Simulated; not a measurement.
## Which arrangement of a defect in zincblende GaP is lowest?

Calculated with an electronic-structure code (density functional theory, PAW, plane waves); no spin–orbit coupling unless a column names it. Supercell Ga32P32, charge 0, a = 10.877 Å, b = 10.877 Å, c = 10.877 Å, α = 90.00°, β = 90.00°, γ = 90.00°, the single k point (¼, ¼, ¼) without its symmetry partners. All starts hold the same atoms, so total energies compare directly. Each was relaxed with PBEsol in a fixed cell; other functionals are single points on PBEsol atoms.

Starts (places in fractions of the cell):
- start 1: Ga started on a P site and P started on a Ga site, 4.51 Å apart on the ideal sites at (0.625, 0.625, 0.625; 0.000, 0.500, 0.500)
- start 2: Ga started on a P site and P started on a Ga site, 7.06 Å apart on the ideal sites at (0.625, 0.625, 0.625; 0.000, 0.000, 0.000)
- start 3: Ga started on a P site and P started on a Ga site, 2.35 Å apart on the ideal sites at (0.625, 0.625, 0.625; 0.500, 0.500, 0.500)

Problem. Which start is likely to end lowest, and by about how much?

Solution. PBEsol: start 3, by 1.63 eV over the next; r²SCAN: start 3, by 1.79 eV over the next.

| start | PBEsol energy above the lowest (eV) | r²SCAN energy above the lowest (eV) | moment (μB; PBEsol, r²SCAN) | nearest atoms at the end (Å) |
| --- | --- | --- | --- | --- |
| start 1 | 1.63 | 1.79 | 0 (no spin) | Ga 2.32, Ga 2.32, Ga 2.32, Ga 2.33 |
| start 2 | 1.77 | 1.95 | 0 (no spin) | Ga 2.32, Ga 2.32, Ga 2.32, Ga 2.33 |
| start 3 | 0.00 | 0.00 | 0 (no spin) | P 2.31, Ga 2.37, Ga 2.37, Ga 2.37 |

The functionals agree on the lowest. By r²SCAN the Boltzmann weight of the second against the lowest is about 1e-09 at 1000 K, before site counts and vibrations. These cells hold the atoms of the perfect crystal, which lies lower still; ends that have partly healed gain by that.

Nearest atoms count from the first placed atom, else from the first vacant site. Each end is a point of small forces, not tested as a minimum, and a lower structure may exist that no start reached.

Wall times with 64 atoms in the input: r2SCAN single point (3 runs), 5.6 to 7.7 s each; PBEsol relaxation (3 runs), 7.2 to 8.3 s each. They ran on one NVIDIA H100 GPU, with 4 threads of AMD EPYC 7R13. Launch command: `dft run in.yaml --threads 4 --pin off --max-ram 42750MiB --runs-dir r --events-out ev --progress --plain --backend cuda --devices 0, --max-vram 37GiB`. This isn't a like-for-like benchmark. The hosts were shared, and the program was a development build.
